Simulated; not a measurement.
Polymorphs of SiGe, each relaxed with PBE in a plane-wave PAW code:

A: superlattice on the diamond lattice, slabs of Si and Ge alternating along c (I-4m2), a = b = 3.9622 Å, c = 28.0532 Å, α = β = γ = 90.00°

B: WC type (P-6m2), a = 3.5955 Å, b = 3.5955 Å, c = 3.2805 Å, α = 90.00°, β = 90.00°, γ = 120.00°

C: Si and Ge mixed over the sites of the diamond lattice (Cm), a = 13.720 Å, b = c = 7.923 Å, α = γ = 90.00°, β = 125.25°

D: NiAs type (P6_3/mmc), a = b = 3.675 Å, c = 6.289 Å, α = β = 90.00°, γ = 120.00°

Question: Rank these by energy per atom at 0 K (lowest first), as PBE gives it.

Answer: A (+0 meV/atom), C (+4 meV/atom), D (+383 meV/atom), B (+406 meV/atom)

Question: Give each one's gap.

Answer: A 0.33 eV; B no gap; C 0.39 eV; D no gap.

Constructed cells (a structure type filled with these elements, in neither database checked): B; D. Typed or built starts, not in the databases checked: A; C. All cells were relaxed under the symmetry of their starts (and spin orders); stability against distortions was not tested throughout. Scalar-relativistic: spin–orbit coupling is off unless named, which matters more the heavier the elements.

Energies hold the estimated change up to a 700 eV cutoff; steps of a few meV lie near the error of the meshes.

Potentials: the earlier of the program's two PAW sets.
